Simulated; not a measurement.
## Ti2W3C5 and its competing phases

Method: DFT PBE, scalar-relativistic, plane waves, PAW. All cells share a 420 eV cutoff and Γ-centred k meshes spaced at most about 0.3 Å⁻¹ (about 0.25 or finer for metals, 2π included). No spin polarisation.

Energies over the elements count from the elements' standard structures at the same level, with no fitted energy shifts.

All energies are static (0 K, no zero-point motion). These runs have no spin–orbit coupling, which can matter for W. The reference form of C is held partly by dispersion forces, which this level lacks.

The competitors are the elements and 8 reference phases of this chemical system (from databases or known types: Ti2C, Ti3C2, Ti8C5, TiC, TiW, TiWC2, W2C, WC), relaxed at the same level; other known phases may be missing.

The candidate was reached from: Ti and W ordered on tungsten carbide sites.

```cif
data_structure
_symmetry_space_group_name_H-M 'P-6m2'
_symmetry_Int_Tables_number 187
_cell_length_a 2.9543
_cell_length_b 2.9543
_cell_length_c 14.0214
_cell_angle_alpha 90.000
_cell_angle_beta 90.000
_cell_angle_gamma 120.000
_cell_volume 105.99
loop_
_atom_site_label
_atom_site_type_symbol
_atom_site_symmetry_multiplicity
_atom_site_Wyckoff_symbol
_atom_site_fract_x
_atom_site_fract_y
_atom_site_fract_z
_atom_site_occupancy
Ti1 Ti 2 g 0.00000 0.00000 0.69863 1
W1 W 2 g 0.00000 0.00000 0.89828 1
W2 W 1 b 0.00000 0.00000 0.50000 1
C1 C 2 i 0.66667 0.33333 0.80242 1
C2 C 1 e 0.66667 0.33333 0.00000 1
C3 C 2 i 0.66667 0.33333 0.40233 1
```

Question: Where does it stand against these competitors?

Answer: Not stable. Its formation energy is -0.142 eV/atom. The lowest competing mixture at this composition is this:

```csv
phase,space group,source,share of atoms,ΔE_f (eV/atom)
TiC,Fm-3m (No. 225),textbook type,0.4000,-0.831
WC,P-6m2 (No. 187),Materials Project,0.6000,-0.145
```

The mixture lies at -0.419 eV/atom, and the candidate lies 0.28 eV/atom above it. The candidate matches no cell in the subsets of the Crystallography Open Database and the Materials Project at hand. The margin is far too high for a likely synthesis.
